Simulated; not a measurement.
CdO:
```
CdO
1.0
    0.00000     2.35292     2.35292
    2.35292     0.00000     2.35292
    2.35292     2.35292     0.00000
O Cd
1 1
Direct
  0.00000   0.00000   0.00000
  0.50000   0.50000   0.50000
```

Relaxed with r²SCAN. Special points in fractions of this cell's reciprocal vectors: Γ (0.000, 0.000, 0.000); X (0.500, 0.000, 0.500); U (0.625, 0.250, 0.625); K (0.375, 0.375, 0.750); L (0.500, 0.500, 0.500); W (0.500, 0.250, 0.750).

List the band energies nearest the valence-band maximum at these points for r²SCAN (plane waves, PAW).

In eV from the valence-band maximum; about four levels below and three above (degenerate sets whole), none deeper than 8.9 eV; … stands for higher levels left out; points with the same levels are listed once.

```csv
k,below,above
Γ,-6.58 -6.58 -1.36 -1.36 -1.36,…
X,-5.91 -4.27 -2.31 -2.31,…
U,-6.20 -3.39 -2.85 -1.26,…
L,-6.37 -6.37 -3.82 0.00 0.00,…
W,-6.01 -2.99 -2.99 -1.82,…
```

Space group Fm-3m (rock salt). The cell was relaxed with r²SCAN under the symmetry of its start; phonons on a q-mesh show no instability. The volume moved by 20 % from the start of the relaxation. Spin–orbit coupling is left out wherever it is not named.

Potentials: the later of the program's two PAW sets.
